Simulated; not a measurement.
# Relativity in RaF₂

```yaml
crystal:
  lattice:
    - [0.00000, 3.18400, 3.18400]
    - [3.18400, 0.00000, 3.18400]
    - [3.18400, 3.18400, 0.00000]
  atoms:
    - { symbol: Ra, position: [0.00000, 0.00000, 0.00000] }
    - { symbol: F, position: [0.25000, 0.25000, 0.25000] }
    - { symbol: F, position: [0.75000, 0.75000, 0.75000] }
```

Atoms are numbered in the order listed.

The cell is COD entry 1010655, as deposited and not checked against the literature; nothing was relaxed. It is an old determination, and later ones may differ.

One fixed cell is solved with PBE by LAPW (all electrons) under different relativistic treatments. Pressure is positive in compression.

Sampling and basis: a Γ-centred 8×8×8 k mesh, Fermi–Dirac smearing of 0.03 eV, basis error target 0.5 meV/atom, no spin polarisation.

| setting | P (GPa) | gap over the k mesh and a high-symmetry path (eV) | lowest level at Γ above −25 eV, from the valence-band top or, without a gap, the Fermi level (eV) |
| --- | --- | --- | --- |
| scalar-relativistic | 1.82 | 6.07 | -24.76 |
| non-relativistic | ? | 6.77 | -19.84 |
| with spin–orbit coupling | 1.76 | ? | -24.75 |

**Question.** Give the missing entry: row "non-relativistic", column "P (GPa)".

**Answer.** 3.42.

**Question.** What belongs in the row "with spin–orbit coupling", column "gap over the k mesh and a high-symmetry path (eV)"?

**Answer.** 5.87.

Time and hardware: 3 timed runs behind this (inputs of 3 atoms) took 6 to 49 s of wall time each, on one thread of AMD EPYC 9R45 (Zen 5), where recorded. Launch command of the longest: `dft run input.yaml --threads 1 --pin off --max-ram 4096MiB --backend cpu --events-out ev --progress --plain --runs-dir out`. Some hosts were shared, and the program was a development build.
